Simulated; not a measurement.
Li2NbF6 with different potentials

System: Li2NbF6, a cell derived from the structure in space group 162 by a strain and random displacements, 9 atoms in the cell.

```
Nb F Li
1.0
     0.02527    0.02140    4.58265
     4.96584    0.01961    0.02717
    -2.46594    4.42384    0.00634
Nb F Li
1 6 2
Direct
  0.09680 0.14722 0.41203
  0.34770 0.45166 0.38699
  0.34749 0.13002 0.73017
  0.34780 0.80569 0.06981
  0.83828 0.14315 0.06446
  0.81794 0.81975 0.39998
  0.83790 0.45295 0.70964
  0.56813 0.46442 0.05580
  0.58481 0.80114 0.72615
```

All runs use PBE; k-mesh 3×3×3 Γ-centred; Fermi–Dirac smearing of 0.15 eV; no spin polarisation. The program's pressures include its basis correction.

```json
{"run": "norm-conserving, 1320 eV", "pressure (GPa)": "-0.62", "Fy on Nb1 (eV/Å)": "-1.966"}
{"run": "built-in PAW hard set, 700 eV", "pressure (GPa)": "-0.60", "Fy on Nb1 (eV/Å)": "-1.960"}
{"run": "built-in PAW soft set 1, 420 eV", "pressure (GPa)": "-0.57", "Fy on Nb1 (eV/Å)": "-1.960"}
{"run": "unnamed code hand-made PAW, 1050 eV", "pressure (GPa)": "-0.60", "Fy on Nb1 (eV/Å)": "-1.960"}
```

Q: What does the all-electron calculation give for these quantities?

A: all-electron LAPW: pressure -0.59 GPa, Fy on Nb1 -1.961 eV/Å. All forces:

```
atom  Fx (eV/Å)  Fy (eV/Å)  Fz (eV/Å)
 Nb1     -1.110     -1.961     -0.691
  F2      0.179      0.244      0.069
  F3      0.333     -0.339     -0.323
  F4      0.253      0.451     -0.443
  F5     -0.462      0.833      0.559
  F6      0.450     -0.001      0.712
  F7      0.330      0.482     -0.334
 Li8     -0.056      0.152      0.281
 Li9      0.082      0.141      0.170
```

The k-mesh is coarse, so these values belong to this mesh and can lie far from the converged ones. Spin polarisation is left out, and a magnetic state may lie lower.
